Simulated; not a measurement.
## Competing defect configurations in orthorhombic Pca2_1 HfO2, charge 0

Calculated with an electronic-structure code (density functional theory, PAW, plane waves); no spin–orbit coupling unless a column names it. Supercell Hf32O64, charge 0, a = 10.457 Å, b = 10.035 Å, c = 10.083 Å, α = 90.00°, β = 90.00°, γ = 90.00°, the single k point (¼, ¼, ¼) without its symmetry partners. All starts hold the same atoms, so total energies compare directly. Each was relaxed with PBEsol in a fixed cell; other functionals are single points on PBEsol atoms.

Starts (places in fractions of the cell):
- start 1: Hf started on an O site and O started on a Hf site, 2.13 Å apart on the ideal sites at (0.434, 0.464, 0.555; 0.266, 0.366, 0.624)
- start 2: Hf started on an O site and O started on a Hf site, 2.03 Å apart on the ideal sites at (0.434, 0.464, 0.555; 0.516, 0.634, 0.624)
- start 3: Hf started on an O site and O started on a Hf site, 7.00 Å apart on the ideal sites at (0.434, 0.464, 0.555; 0.016, 0.134, 0.124)

Question: Which start is likely to end lowest, and by about how much?

Answer: PBEsol: start 2, by 0.26 eV over the next; HSE06: start 2, by 0.26 eV over the next.

| start | PBEsol energy above the lowest (eV) | HSE06 energy above the lowest (eV) | moment (μB; PBEsol, HSE06) | nearest atoms at the end (Å) |
| --- | --- | --- | --- | --- |
| start 1 | 0.26 | 0.26 | 0 (no spin) | O 1.99, O 2.01, O 2.07, O 2.09 |
| start 2 | 0.00 | 0.00 | 0 (no spin) | O 2.02, O 2.06, O 2.08, O 2.09 |
| start 3 | 13.38 | 14.76 | 0 (no spin) | O 2.15, O 2.15, O 2.17, O 2.23 |

The functionals agree on the lowest. By HSE06 the Boltzmann weight of the second against the lowest is about 0.05 at 1000 K, before site counts and vibrations. In start 1, start 2, start 3 an atom moved over 1.2 Å, so the end is another structure than the start's name says.

Nearest atoms count from the first placed atom, else from the first vacant site. Each end is a point of small forces, not tested as a minimum, and a lower structure may exist that no start reached.

Wall times with 96 atoms in the input: PBEsol relaxation (3 runs), 43 s to 2.6 min each; HSE06 single point (3 runs), 96 s to 2.2 min each. They ran on one NVIDIA H100 GPU, with 4 threads of AMD EPYC 7R13. Launch command of the longest: `dft run in.yaml --threads 4 --pin off --max-ram 61750MiB --runs-dir r --events-out ev --progress --plain --backend cuda --devices 0, --max-vram 37GiB`. This isn't a like-for-like benchmark. The hosts were shared, and the program was a development build.
